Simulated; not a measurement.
A run. Input:

Input:
```yaml
crystal:
  lattice:
    - [0.0, 1.9, 1.9]
    - [1.9, 0.0, 1.9]
    - [1.9, 1.9, 0.0]
  atoms:
    - { symbol: Rh, position: [0.0, 0.0, 0.0] }
kpoints:
  mp_grid: { grid: [15, 15, 15] }
basis: { xc_grid: 2 }
hamiltonian:
  xc: pbe
  dispersion: d3bj
  pseudopotentials: { kind: paw }
scf:
  occupations: { method: gaussian, width: 0.1 }
relax:
  f_tol: 0.02
  max_steps: 150
  cell: {}
output: { eigenvalues: true }
```

Output (shortened):

```
Pseudopotential: Rh, paw, valence charge 17
Functional definition: PBE
Crystal: 1 atoms, lattice volume = 13.718 Å³
Basis set: ecut = 420 eV, 283 PW (Γ), exchange–correlation on 36×36×36 points (8 copies of the dense FFT grid, shifted against one another)
Bands: 13, of which v1, the nominal top of the filled ones, is band 9 counted from 1 (8 counted from 0)
Symmetry: 48 space group operations
Space group: Fm-3m (ITA 225), of the structure as read, at distance tolerance 2.4e-5 Å
k-points: 120 of 3375
SCF iter   1: F=—  HF=-6403.534755 eV  |F-HF|=—  |Δ(HF+E_count)|=         —  Δρ=2.66e-3  dr2=1.70e-4  ethr=1.77e-3  ⟨swp⟩=4.9  Hψ=8593  notcnv=0
preconditioner: auto → none
SCF iter   2: F=—  HF=-6403.534963 eV  |F-HF|=—  |Δ(HF+E_count)|=   2.08e-4  Δρ=1.37e-3  dr2=3.92e-5  ethr=1.00e-6  ⟨swp⟩=2.5  Hψ=3635  notcnv=0
SCF iter   3: F=—  HF=-6403.535016 eV  |F-HF|=—  |Δ(HF+E_count)|=   5.27e-5  Δρ=4.45e-4  dr2=1.46e-5  ethr=2.30e-7  ⟨swp⟩=2.0  Hψ=2099  notcnv=0
SCF iter   4: F=—  HF=-6403.535016 eV  |F-HF|=—  |Δ(HF+E_count)|=   4.83e-7  Δρ=5.62e-5  dr2=1.29e-7  ethr=8.57e-8  ⟨swp⟩=2.3  Hψ=2230  notcnv=0
iter 5 did not close the SCF: its close was put off for the readings that it lacked (scf_convergence_deferred on its scf_iter line)
SCF iter   5: F=-6403.535016 eV  HF=-6403.535016 eV  |F-HF|=5.28e-9  |Δ(HF+E_count)|=   3.50e-9  Δρ=1.45e-5  dr2=9.98e-9  ethr=7.56e-10  ⟨swp⟩=1.7  Hψ=1989  notcnv=0
SCF iter   6: F=-6403.535016 eV  HF=-6403.535016 eV  |F-HF|=9.00e-11  |Δ(HF+E_count)|=   3.66e-9  Δρ=2.11e-6  dr2=2.11e-10  ethr=5.87e-11  ⟨swp⟩=2.4  Hψ=5058  notcnv=0
SCF 1 converged in 6 iterations: F = -6403.535016 eV  dr2 = 2.11e-10
relax step   1: F+E_penalty+E_count = -6403.53501640 eV  Δ(F+E_penalty+E_count) = +0.000e0 eV  max|allowed force component| = 0.000e0 eV/Å  Δτ_max = 0.0000 Å  P = -1.484 GPa  Ω = 13.718 Å³  (6 SCF iters, dr2 threshold 1.00e-7 eV, accepted)
Crystal: 1 atoms, lattice volume = 13.586 Å³
iter 1 solved again at ethr=5.50e-7 eV; its pass at ethr=3.10e-3 eV (dr2=9.35e-5 eV) is discarded
SCF iter   1: F=—  HF=-6403.535247 eV  |F-HF|=—  |Δ(HF+E_count)|=         —  Δρ=8.99e-4  dr2=9.46e-5  ethr=5.50e-7  ⟨swp⟩=2.0  Hψ=10405  notcnv=0
preconditioner: auto → none
SCF iter   2: F=—  HF=-6403.535230 eV  |F-HF|=—  |Δ(HF+E_count)|=   1.73e-5  Δρ=4.34e-4  dr2=1.02e-5  ethr=5.50e-7  ⟨swp⟩=2.2  Hψ=2187  notcnv=0
SCF iter   3: F=—  HF=-6403.535228 eV  |F-HF|=—  |Δ(HF+E_count)|=   1.56e-6  Δρ=1.85e-4  dr2=1.49e-6  ethr=6.00e-8  ⟨swp⟩=2.7  Hψ=2467  notcnv=0
SCF iter   4: F=-6403.535229 eV  HF=-6403.535229 eV  |F-HF|=1.09e-8  |Δ(HF+E_count)|=   4.71e-7  Δρ=2.01e-5  dr2=1.32e-8  ethr=5.88e-10  ⟨swp⟩=3.0  Hψ=5639  notcnv=0
SCF 2 converged in 4 iterations: F = -6403.535229 eV  dr2 = 1.32e-8
relax step   2: F+E_penalty+E_count = -6403.53522896 eV  Δ(F+E_penalty+E_count) = -2.126e-4 eV  max|allowed force component| = 0.000e0 eV/Å  Δτ_max = 0.0000 Å  P = +1.226 GPa  Ω = 13.586 Å³  energy of the carried Pulay correction = +9.551e-5 eV  (4 SCF iters, …
Crystal: 1 atoms, lattice volume = 13.646 Å³
iter 1 solved again at ethr=1.01e-7 eV; its pass at ethr=3.10e-3 eV (dr2=1.72e-5 eV) is discarded
SCF iter   1: F=—  HF=-6403.535412 eV  |F-HF|=—  |Δ(HF+E_count)|=         —  Δρ=3.95e-4  dr2=1.89e-5  ethr=1.01e-7  ⟨swp⟩=2.0  Hψ=10066  notcnv=0
preconditioner: auto → none
SCF iter   2: F=—  HF=-6403.535409 eV  |F-HF|=—  |Δ(HF+E_count)|=   2.48e-6  Δρ=1.89e-4  dr2=2.01e-6  ethr=1.01e-7  ⟨swp⟩=2.3  Hψ=2271  notcnv=0
SCF iter   3: F=—  HF=-6403.535409 eV  |F-HF|=—  |Δ(HF+E_count)|=   3.55e-7  Δρ=7.90e-5  dr2=2.75e-7  ethr=1.18e-8  ⟨swp⟩=2.7  Hψ=2429  notcnv=0
SCF iter   4: F=-6403.535409 eV  HF=-6403.535409 eV  |F-HF|=1.65e-9  |Δ(HF+E_count)|=   7.74e-8  Δρ=7.67e-6  dr2=1.89e-9  ethr=5.88e-10  ⟨swp⟩=3.6  Hψ=4195  notcnv=0
SCF 3 converged in 4 iterations: F = -6403.535409 eV  dr2 = 1.89e-9
relax step   3: F+E_penalty+E_count = -6403.53540888 eV  Δ(F+E_penalty+E_count) = -1.799e-4 eV  max|allowed force component| = 0.000e0 eV/Å  Δτ_max = 0.0000 Å  P = -0.014 GPa  Ω = 13.646 Å³  energy of the carried Pulay correction = +5.241e-5 eV  (4 SCF iters, …
Crystal: 1 atoms, lattice volume = 13.646 Å³
iter 1 solved again at ethr=7.73e-9 eV; its pass at ethr=3.10e-3 eV (dr2=1.31e-6 eV) is discarded
SCF iter   1: F=—  HF=-6403.535357 eV  |F-HF|=—  |Δ(HF+E_count)|=         —  Δρ=1.75e-5  dr2=5.88e-9  ethr=7.73e-9  ⟨swp⟩=3.3  Hψ=13232  notcnv=0
preconditioner: auto → none
SCF iter   2: F=—  HF=-6403.535359 eV  |F-HF|=—  |Δ(HF+E_count)|=   1.43e-6  Δρ=8.69e-6  dr2=1.46e-9  ethr=3.46e-11  ⟨swp⟩=2.3  Hψ=2485  notcnv=0
SCF iter   3: F=—  HF=-6403.535359 eV  |F-HF|=—  |Δ(HF+E_count)|=   2.08e-9  Δρ=2.39e-6  dr2=5.60e-10  ethr=8.57e-12  ⟨swp⟩=2.2  Hψ=2245  notcnv=0
SCF iter   4: F=-6403.535359 eV  HF=-6403.535359 eV  |F-HF|=0.00e0  |Δ(HF+E_count)|=  8.55e-11  Δρ=3.99e-7  dr2=6.28e-12  ethr=1.00e-12  ⟨swp⟩=4.0  Hψ=7305  notcnv=0
SCF 4 converged in 4 iterations: F = -6403.535359 eV  dr2 = 6.28e-12
relax step   4: F+E_penalty+E_count = -6403.53535893 eV  Δ(F+E_penalty+E_count) = +4.996e-5 eV  max|allowed force component| = 0.000e0 eV/Å  Δτ_max = 0.0000 Å  P = -0.012 GPa  Ω = 13.646 Å³  stress off target by 1.23e-2 GPa  SCF on the basis re-selected at …
basis re-selected at this cell: Δ(F+E_penalty+E_count) = +4.996e-5 eV, ΔP = +0.001 GPa vs the last step
SCF converged after 4 iterations
Stability not checked: this state was not tested for a lower state beside it, because too few of the mixer's solves of this state at the end of the SCF gave a …
Free energy (F): -6403.535359 eV
Harris-Foulkes:  -6403.535359 eV  (|F-HF|=0.00e0)
Internal energy: -6403.528590 eV  (E = F + TS)
E sigma→0 (E₀):  -6403.531974 eV
Entropy (-TS):   -0.006769 eV (-6.769 meV/atom)
Fermi energy:    22.624019 eV
--- Per-component energies (eV) ---
  E_band       = -82.103306
  E_kinetic    = 573.764930
  E_local      = -1553.875495  (includes V_loc(G=0)·N_el)
  E_nonlocal   = 354.461125
  E_hartree    = 546.740330
  E_xc         = -222.164097
  E_vxc        = -278.935123  (∫ρ·V_xc dr)
  E_paw        = -3586.859409  (= ΣΔE_a)
  E_vpaw       = -271.000253  (= ΣTr[D̂ρ^β])
  E_aug_tail   = 0.000836  (compensation charges beyond the density's cutoff)
  E_ewald      = -2514.944226
  E_disp       = -0.652584  (pairwise vdW)
  E_smearing   = -0.006769  (= −TS)
  E_closure    = 0.000000  (closes the sum)
  Σ components = -6403.535359   (vs F -6403.535359, Δ=0.00e0)
  [band-id]    e_kinetic+e_local+e_nonlocal+2·e_hartree+e_vxc+e_vpaw+e_augmentation_tail = -82.103320   (vs E_band -82.103306, Δ=-1.39e-5)
--- Forces (eV/Å), atoms counted from 1 ---
  atom   1  Rh     0.00000000     0.00000000     0.00000000
  max |Σ_I F_I| component: 0.0 eV/Å
--- Stress (GPa, compression-positive) ---
       -0.012272       0.000000       0.000000
        0.000000      -0.012272       0.000000
        0.000000       0.000000      -0.012272
  P = ⅓ Tr σ = -0.0123 GPa (-0.123 kbar)
--- Band table (eV; the first three rows and the last of 120) ---
  k-point 0: bands = ["-56.3036", "-23.7612", "-23.7612", "-23.7612", "14.5905", "19.4868", "19.4868", "19.4868", "21.5979", "21.5979", "38.4033", "43.7778", "43.7778"]
  k-point 1: bands = ["-56.2985", "-23.7948", "-23.7657", "-23.7657", "14.7705", "19.4077", "19.5573", "19.5573", "21.5589", "21.5589", "38.6611", "42.8772", "44.0408"]
  k-point 2: bands = ["-56.2843", "-23.8894", "-23.7785", "-23.7785", "15.2745", "19.2290", "19.7276", "19.7276", "21.4921", "21.4921", "39.3118", "41.1141", "44.7905"]
  k-point 119: bands = ["-56.1489", "-24.2749", "-24.2408", "-24.0361", "17.5362", "18.4817", "19.0477", "21.4086", "23.5291", "31.9561", "32.0104", "34.2811", "35.7522"]
--- Relaxed structure (3 steps of the walk, 3 accepted, 1 SCFs on fresh bases) ---
  F+E_penalty+E_count = -6403.53535893 eV   max|allowed force component| = 0.000e0 eV/Å   (the final SCF, on the basis selected at the relaxed cell)
  cell:  # Å, volume = 13.6456 Å³
    - [0.0, 1.896651629330386, 1.896651629330386]
    - [1.896651629330386, 0.0, 1.896651629330386]
    - [1.896651629330386, 1.896651629330386, 0.0]
  atoms:
    - { symbol: Rh, position: [0.0, 0.0, 0.0] }
```

Cost: very roughly 8 core-seconds on shared cores.

The PBE+D3(BJ) relaxation kept the symmetry of its start. The run is not spin-polarised. The pairwise dispersion correction was not fitted to metals. Spin–orbit coupling is left out wherever it is not named.

Potentials: the later of the program's two PAW sets.

The program is a plane-wave DFT code.
